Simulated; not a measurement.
A starting guess for SiNi₃:

```yaml
crystal:
  lattice:
    - [3.54200, 0.00000, 0.00000]
    - [0.00000, 3.54200, 0.00000]
    - [0.00000, 0.00000, 3.54200]
  atoms:
    - { symbol: Si, position: [0.00000, 0.00000, 0.00000] }
    - { symbol: Ni, position: [0.00000, 0.50000, 0.50000], spin: 2.0 }
    - { symbol: Ni, position: [0.50000, 0.00000, 0.50000], spin: 2.0 }
    - { symbol: Ni, position: [0.50000, 0.50000, 0.00000], spin: 2.0 }
```

What pressure does PBE in a plane-wave PAW code find here?

-6.1 GPa.

Cell and atoms are relaxed under the start's symmetry. What changes?

The volume shrinks by 3.0 % and the energy changes by -7 meV/atom; space group Pm-3m. Structure at the end of this first relaxation, on a coarse k-mesh:
```yaml
crystal:
  lattice:
    - [3.50596, 0.00000, 0.00000]
    - [0.00000, 3.50596, 0.00000]
    - [0.00000, 0.00000, 3.50596]
  atoms:
    - { symbol: Si, position: [0.00000, 0.00000, 0.00000] }
    - { symbol: Ni, position: [0.00000, 0.50000, 0.50000] }
    - { symbol: Ni, position: [0.50000, 0.00000, 0.50000] }
    - { symbol: Ni, position: [0.50000, 0.50000, 0.00000] }
```

The PBE relaxation kept the symmetry of its start. The workflow began spin-polarised and lost its moments.

Potentials: the later of the program's two PAW sets.
